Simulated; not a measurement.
TiOF:
```
CELL_PARAMETERS angstrom
      3.26912    -3.65657     0.00000
      3.26912     3.65657     0.00000
      0.00000     0.00000     2.91058
ATOMIC_POSITIONS crystal
  Ti 0.00000 0.00000 0.00000
  Ti 0.50000 0.50000 0.50000
  F  0.28789 0.71211 0.00000
  O  0.79470 0.79470 0.50000
  F  0.71211 0.28789 0.00000
  O  0.20530 0.20530 0.50000
```
The run is spin-polarised; directions of the spins, atom by atom: ↑ ↑ 0 0 0 0.

Relaxed with PBE.

Q: Which orbitals make up the states near the Fermi level in DFT-PBE with PAW potentials?

A: Within 0.5 eV of the Fermi level: Ti 3d 92 %. Projections are on Löwdin-orthogonalised atomic valence shells; empty p or d shells of many metals are not among them.

Q: Tabulate the density of states.

A: States/eV per cell of 6 atoms, in 0.25 eV bins, energy from the Fermi level.

```csv
E (eV),total,Ti 3d,O 2p,F 2p
-7.85,6.03,0.52,0.72,4.65
-7.60,7.88,0.89,1.54,5.28
-7.35,7.29,0.63,0.78,5.75
-7.10,3.82,0.34,0.61,2.80
-6.85,7.67,0.68,1.56,5.30
-6.60,4.58,0.75,2.15,1.55
-6.35,1.21,0.18,0.78,0.20
-6.10,2.55,0.34,1.50,0.59
-5.85,4.72,0.95,3.15,0.49
-5.60,1.85,0.24,1.25,0.30
-5.35,2.42,0.27,1.83,0.22
-5.10,3.89,0.48,3.05,0.24
-4.85,6.99,0.88,5.41,0.56
-4.60,6.72,0.70,5.28,0.63
-4.35,5.89,0.49,4.77,0.55
-4.10,3.50,0.18,3.17,0.10
-3.85,0.70,0.02,0.66,0.01
-3.60,0.00,0.00,0.00,0.00
-3.35,0.00,0.00,0.00,0.00
-3.10,0.00,0.00,0.00,0.00
-2.85,0.00,0.00,0.00,0.00
-2.60,0.00,0.00,0.00,0.00
-2.35,0.00,0.00,0.00,0.00
-2.10,0.00,0.00,0.00,0.00
-1.85,0.00,0.00,0.00,0.00
-1.60,0.00,0.00,0.00,0.00
-1.35,0.05,0.04,0.00,0.00
-1.10,0.69,0.63,0.00,0.04
-0.85,1.02,0.94,0.01,0.06
-0.60,1.03,0.95,0.01,0.05
-0.35,2.22,2.09,0.06,0.05
-0.10,3.24,3.02,0.12,0.06
0.15,3.70,3.39,0.18,0.08
0.40,6.75,6.07,0.42,0.15
0.65,5.55,5.03,0.33,0.10
0.90,5.94,5.40,0.33,0.11
1.15,6.59,5.75,0.55,0.11
1.40,6.53,5.42,0.64,0.14
1.65,5.27,4.36,0.36,0.18
1.90,5.26,4.31,0.40,0.26
2.15,4.47,3.62,0.34,0.28
2.40,2.16,1.63,0.16,0.17
2.65,2.57,1.92,0.15,0.20
2.90,3.55,2.63,0.25,0.27
3.15,3.07,2.23,0.28,0.23
3.40,2.22,1.53,0.27,0.15
3.65,1.71,1.11,0.30,0.07
3.90,2.35,1.56,0.50,0.04
4.15,2.25,1.50,0.50,0.03
4.40,1.47,0.91,0.31,0.02
4.65,0.74,0.36,0.12,0.01
```

Space group Cmmm. The start of the workflow was typed in or built on a structure type; neither database checked (COD, Materials Project) lists it. Whether it is the stable phase at ambient conditions was not checked. Symmetry was held in the PBE relaxation; whether a distortion lowers the energy is not shown. The final state is ferromagnetic, the only order run, not a proven ground state. No Hubbard U is applied. The compound may be a true metal, but semilocal functionals without U, or a wrong spin order, can also close a gap.

Potentials: the earlier of the program's two PAW sets.
